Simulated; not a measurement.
Starting cell, VN (rock salt):

```xyz
2
Lattice="0.0000 2.0524 2.0524 2.0524 0.0000 2.0524 2.0524 2.0524 0.0000" Properties=species:S:1:pos:R:3 pbc="T T T"
N      0.0000     0.0000     0.0000
V      2.0524     2.0524     2.0524
```

In this cell atom 1 (N, nearest neighbour V at 2.052 Å; its periodic images, 2.9 Å or more away, move with it) is moved by s towards the nearest neighbour, unit vector (0.000, 0.000, 1.000); all other atoms and the cell stay fixed.

Computed with r2SCAN (plane waves to 500 eV, PAW, scalar-relativistic). k mesh 16×16×16 (Γ-centred), Fermi-Dirac smearing 0.05 eV. The energy includes the smearing's −TS. Left out: 2 of 11 points, with atoms too close for the PAW data. With partly filled bands, energies and forces of such displacements shift with the k mesh and the smearing. On this mesh the relaxed cell isn't quite at rest: it carries a pressure of -0.8 GPa (compression positive) at the zero of the scan. Relaxed VN ends ferromagnetic. The PAW data are the program's earlier set. VN was relaxed with its symmetry unable to fall. The magnetic order is the one the run started from; other orders were not tried. ΔE is measured from the undisplaced structure. The last digit holds for this mesh only.

```tsv
s (Å)	ΔE (meV/cell)
-0.328	withheld
-0.246	228.9
-0.164	89.8
-0.082	19.9
0.000	0.0
0.082	19.9
0.164	89.8
0.246	228.9
0.328	withheld
```

Fit an even polynomial form (powers 2, 4, 6) to the given rows and predict ΔE at s = 0.328.

Least squares on the 7 given rows: ΔE = (2814)·s² + (22300)·s⁴ + (-104200)·s⁶, in meV/cell with s in Å; root-mean-square residual 0.02 meV/cell. At 0.328 the fit gives 431.1 meV/cell; the calculation gives 466.7 meV/cell, so the extrapolation is off by -35.6 (-7.6 %). The quadratic term alone would give 302.7 meV/cell.

(For displaced atoms, the force is minus the slope of the energy, and its curvature is a force constant, which sets phonon frequencies.)
